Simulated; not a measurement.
CaTiO3 (cubic perovskite)

```
CaTiO3
1.0
    3.88239     0.00000     0.00000
    0.00000     3.88239     0.00000
    0.00000     0.00000     3.88239
Ca Ti O
1 1 3
Direct
  0.00000   0.00000   0.00000
  0.50000   0.50000   0.50000
  0.00000   0.50000   0.50000
  0.50000   0.50000   0.00000
  0.50000   0.00000   0.50000
```

Scan: atom 5 (O, nearest neighbour Ti at 1.941 Å; its periodic images, 3.9 Å or more away, move with it) is displaced along Cartesian z, direction (0.000, 0.000, 1.000) in Cartesian axes, by s. The other atoms stay.

All values below come from PBE (plane waves to 420 eV, PAW, scalar-relativistic). k mesh 7×7×7 (Γ-centred), Fermi-Dirac smearing 0.05 eV. E stands for the smeared free energy. CaTiO3 is run without spin polarisation. CaTiO3 was relaxed with its symmetry unable to fall. The PAW data are the program's earlier set. This is a high-temperature form of CaTiO3. The zero of ΔE is the undisplaced structure.

| s (Å) | ΔE (meV/cell) |
|---|---|
| -0.390 | 240.4 |
| -0.312 | 147.2 |
| -0.234 | 79.4 |
| -0.156 | 34.0 |
| -0.078 | 8.3 |
| 0.000 | 0.0 |
| 0.078 | 8.3 |
| 0.156 | 34.0 |
| 0.234 | 79.4 |
| 0.312 | 147.2 |
| 0.390 | 240.4 |

Q: What force constant k = d²E/ds² at s = 0 does the table give?

A: 2.7 eV/Å². It is the second difference of the nearest points, corrected with the next pair.

Q: With k = 2.70 eV/Å² from the forces, is the well harmonic out to s = 0.390 Å?

A: ½ks² = 205.1 meV/cell against the computed 240.4 meV/cell, so the well is stiffer than harmonic there.

(A displaced cell: forces are minus the slopes of the energy, force constants its curvatures, and phonons follow from these.)
